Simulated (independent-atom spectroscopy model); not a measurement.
## Hg₃S₂F₂: microprobe k-ratios

Material: Hg₃S₂F₂, density 8.669 g/cm³ (from a cell in the Crystallography Open Database). k-ratios are calculated against notional pure-element standards by Monte Carlo with 8000 tracks; absorption is included, secondary fluorescence is not, and H to Be give no line. Absorption of lines under 1 keV comes from tables that are poor there, so their k-ratios are uncertain by tens of per cent; lines near an edge of the matrix are ill-defined too.

Input settings:

```yaml
task: "epma"
elements: ["Hg", "S", "F"]
counts: [3, 2, 2]
density: 8.669   # g/cm^3
beam_energy: 15.0   # keV
take_off_angle: 40   # deg
```

Beam 15 keV at normal incidence, take-off angle 40°.

```
 line  mass share (%)  k-ratio  k / mass fraction  escaping fraction  mean depth (nm)
Hg Mα            85.5    0.804               0.94               0.79              210
 S Kα             9.1   0.0986               1.08               0.77              200
 F Kα             5.4   0.0233               0.43               0.24              230
```

Run: 0.39 s of CPU time on 1 thread of Intel(R) Xeon(R) Processor @ 2.60GHz (shared host), peak memory 0.87 GiB. The time includes the standards where they had not yet been cached.
